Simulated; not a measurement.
# How far is this InGa5P6 from the hull?

Level of theory: DFT PBE, scalar-relativistic, plane waves, PAW. All cells share a 420 eV cutoff and Γ-centred k meshes spaced at most about 0.3 Å⁻¹ (about 0.25 or finer for metals, 2π included). No spin polarisation.

Formation energies are uncorrected and refer to the elements' standard structures at the same level. The references include black phosphorus.

Temperature and zero-point effects are left out. The reference form of P is held partly by dispersion forces, which this level lacks.

The competitors are the elements and 7 reference phases of this chemical system (from databases or known types: GaP, In3Ga, InGa, InGa3, InGaP2, InP, InP3), relaxed at the same level; other known phases may be missing.

The candidate was reached from: In and Ga ordered on rock salt sites.

```
In Ga P
1.0
     3.70451    0.00000    0.00000
     0.00000    3.70451    0.00000
     0.00000    0.00000   15.68425
In Ga P
1 5 6
Direct
  0.00000 0.00000 0.50000
  0.00000 0.00000 0.83658
  0.50000 0.50000 0.00000
  0.00000 0.00000 0.16342
  0.50000 0.50000 0.32924
  0.50000 0.50000 0.67076
  0.00000 0.00000 0.00000
  0.50000 0.50000 0.16010
  0.00000 0.00000 0.32277
  0.50000 0.50000 0.50000
  0.00000 0.00000 0.67723
  0.50000 0.50000 0.83990
```

**Question.** Into what would it decompose?

**Answer.** Its formation energy is -0.002 eV/atom. The lowest competing mixture at this composition is this:

| phase | space group | source | share of atoms | ΔE_f (eV/atom) |
| --- | --- | --- | --- | --- |
| GaP | F-43m (No. 216) | Materials Project | 0.8333 | -0.432 |
| InP | F-43m (No. 216) | Materials Project | 0.1667 | -0.245 |

The mixture lies at -0.401 eV/atom, and the candidate lies 0.40 eV/atom above it. The candidate matches no cell in the subsets of the Crystallography Open Database and the Materials Project at hand. The margin is far too high for a likely synthesis.
